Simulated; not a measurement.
Input and command of a calculation (plane waves; scalar-relativistic PAW potentials unless the input names others):

```yaml
crystal:
  lattice:
    - [0.0, 4.5981553816, 4.5981553816]
    - [4.5981553816, 0.0, 4.5981553816]
    - [4.5981553816, 4.5981553816, 0.0]
  atoms:
    - { symbol: K, position: [0.5, 0.5, 0.5] }
    - { symbol: Cs, position: [0.25, 0.25, 0.25] }
    - { symbol: Cs, position: [0.75, 0.75, 0.75] }
    - { symbol: V, position: [0.0, 0.0, 0.0], spin: 1.66 }
    - { symbol: F, position: [0.7859329986, 0.2140670014, 0.2140670014] }
    - { symbol: F, position: [0.2140670014, 0.7859329986, 0.2140670014] }
    - { symbol: F, position: [0.2140670014, 0.7859329986, 0.7859329986] }
    - { symbol: F, position: [0.7859329986, 0.2140670014, 0.7859329986] }
    - { symbol: F, position: [0.2140670014, 0.2140670014, 0.7859329986] }
    - { symbol: F, position: [0.7859329986, 0.7859329986, 0.2140670014] }
basis:
  ecutwfc: "40 Ry/bohr"
kpoints:
  mp_grid: { grid: [8, 8, 8] }
hamiltonian:
  xc: pbe
scf:
  occupations: { method: gaussian, width: 0.1 }
  max_iter: 50
output:
  forces: true
  eigenvalues: true
  stress: true
magnetization:
  spin_polarized: true
```

```bash
dft run input.yaml --threads 1 --pin off --max-ram 2560MiB --backend cpu --events-out ev --progress --plain --runs-dir out
```

Task: What is wrong with this input?

Result: The program refuses it, because of a cutoff in the wrong unit (basis.ecutwfc: 420 → "40 Ry/bohr"). With the sound run's settings it is accepted.

Abridged log:
```
Error: YAML parse error: error: line 18 column 12: unknown unit factor `Ry/bohr`
  --> <input>:18:12
   |
16 |     - { symbol: F, position: [0.7859329986, 0.7859329986, 0.2140670014] }
17 | basis:
18 |   ecutwfc: "40 Ry/bohr"
   |            ^ unknown unit factor `Ry/bohr`
19 | kpoints:
20 |   mp_grid: { grid: [8, 8, 8] }
   |
```